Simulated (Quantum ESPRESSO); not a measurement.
# HfPbO3: field gradients at the nuclei

```xyz
5
Lattice="4.1555 0.0000 0.0000 0.0000 4.1555 0.0000 0.0000 0.0000 4.1555" Properties=species:S:1:pos:R:3 pbc="T T T"
Hf     2.0777     2.0777     2.0777
Pb     0.0000     0.0000     0.0000
O      0.0000     2.0777     2.0777
O      2.0777     0.0000     2.0777
O      2.0777     2.0777     0.0000
```
Geometry: a computed entry of the Materials Project; it was not checked against measured cells. It is HfPbO3 in Pm-3m; whether this form has been observed was not checked. Stability against distortions was not tested. The run has no spin polarisation.

Computed: field gradients by PBE PAW (JTH datasets; density from pw.x of a modified build of Quantum ESPRESSO, gradients reconstructed from it by a script), 22.5 Ha, k-mesh 6×6×6 through Γ.

| site | site symmetry | Vzz (a.u.) | η_Q | ∣C_Q∣ (MHz) |
|---|---|---|---|---|
| Hf (atom 1) | m-3m | 0 | – | 0 (¹⁷⁷Hf) |
| Pb (atom 2) | m-3m | 0 | – | – |
| O (atoms 3, 4, 5) | 4/mmm | -0.240 | 0.00 | 1.44 (¹⁷O) |

Quadrupole moments taken as inputs (sizes, barn, from the tables of PySCF and pymatgen): ¹⁷⁷Hf 3.37, ¹⁷O 0.0256.

Convention: |Vzz| is the largest principal value, η_Q = (Vxx − Vyy)/Vzz, |C_Q| = |eQVzz/h|. Cores are frozen. Against all-electron runs on small test molecules, this scheme's |Vzz| missed by −2 to +6 % on O. The structure is static (0 K, no zero-point motion).
